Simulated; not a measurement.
A starting guess for MoPd:

```xyz
2
Lattice="2.7488 0.0000 0.0000 0.0000 2.7488 0.0000 0.0000 0.0000 3.8096" Properties=species:S:1:pos:R:3 pbc="T T T"
Pd     0.0000     0.0000     0.0000
Mo     1.3744     1.3744     1.9048
```

Question: What pressure does r²SCAN in a plane-wave PAW code find here?

Answer: 12.3 GPa.

Question: Cell and atoms are relaxed under the start's symmetry. What changes?

Answer: The volume grows by 4.3 % and the energy changes by -76 meV/atom; space group P4/mmm. Structure at the end of this first relaxation, on a coarse k-mesh:
```xyz
2
Lattice="2.7009 0.0000 0.0000 0.0000 2.7009 0.0000 0.0000 0.0000 4.1170" Properties=species:S:1:pos:R:3 pbc="T T T"
Pd     0.0000     0.0000     0.0000
Mo     1.3504     1.3504     2.0585
```

The start of the workflow was typed in or built on a structure type; neither database checked (COD, Materials Project) lists it. Whether it is the stable phase at ambient conditions was not checked. The cell was relaxed with r²SCAN under the symmetry of its start; its stability against distortions is not shown here. No spin polarisation was allowed.

Potentials: the earlier of the program's two PAW sets. The files were generated under PBE; for other functionals the program regenerates the frozen cores, and for LDA and PBEsol the local potential too.
